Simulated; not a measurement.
The relaxed structure here is a generated cell of Al2Cu: the first start was made by placing the elements on the sites of a structure type, and the end was not matched to a known phase here, so it may be hypothetical. Known forms of Al2Cu include space group No. 140.

The end point of a relaxation of Al2Cu. All values below come from PBEsol (plane waves to 420 eV, PAW, scalar-relativistic).

```cif
data_Al8Cu4
_chemical_formula_sum 'Cu4 Al8'
_space_group_name_H-M_alt 'P 1'
_space_group_IT_number 1
_cell_length_a 4.96140
_cell_length_b 3.98486
_cell_length_c 9.57838
_cell_angle_alpha 90.000
_cell_angle_beta 102.806
_cell_angle_gamma 90.000
loop_
_space_group_symop_operation_xyz
  'x, y, z'
loop_
_atom_site_label
_atom_site_type_symbol
_atom_site_fract_x
_atom_site_fract_y
_atom_site_fract_z
_atom_site_occupancy
Cu1 Cu 0.26302 0.00000 0.74923 1
Cu2 Cu 0.73698 0.00000 0.25077 1
Cu3 Cu 0.39718 0.50000 0.14243 1
Cu4 Cu 0.60282 0.50000 0.85757 1
Al1 Al 0.00000 0.00000 0.50000 1
Al2 Al 0.50000 0.00000 0.00000 1
Al3 Al 0.89602 0.50000 0.12068 1
Al4 Al 0.10398 0.50000 0.87932 1
Al5 Al 0.35504 0.50000 0.59687 1
Al6 Al 0.64496 0.50000 0.40313 1
Al7 Al 0.24340 0.00000 0.27082 1
Al8 Al 0.75660 0.00000 0.72918 1
```

**Question.** Find the space group and the Wyckoff positions (tolerance 0.01 Å).

**Answer.** Space group P2/m (No. 10); a = 4.9614 Å, b = 3.9849 Å, c = 9.5784 Å, α = γ = 90.00°, β = 102.81°

| atom | site | symmetry | x | y | z |
|---|---|---|---|---|---|
| Cu | 2m | m | 0.7370 | 0.0000 | 0.2508 |
| Cu | 2n | m | 0.3972 | 0.5000 | 0.1424 |
| Al | 1c | 2/m | 0.0000 | 0.0000 | 0.5000 |
| Al | 1d | 2/m | 0.5000 | 0.0000 | 0.0000 |
| Al | 2n | m | 0.1040 | 0.5000 | 0.8793 |
| Al | 2n | m | 0.3550 | 0.5000 | 0.5969 |
| Al | 2m | m | 0.2434 | 0.0000 | 0.2708 |

**Question.** Give the shortest distances between elements (the closest pairs, up to four, under 3.6 Å).

**Answer.** Al–Cu 2.43 Å; Al–Al 2.59 Å; Cu–Cu 2.67 Å.

```json
{
 "volume_per_atom": "15.39 Å³",
 "band_gap": "no gap (metallic)",
 "Density of states at the Fermi level": "about 0.22 states/eV/atom (0.05 eV Fermi–Dirac broadening, 8×10×4 k-mesh)"
}
```

No spin polarisation in the result.

The run could not lose the symmetry of its start, so the end can be a saddle point.
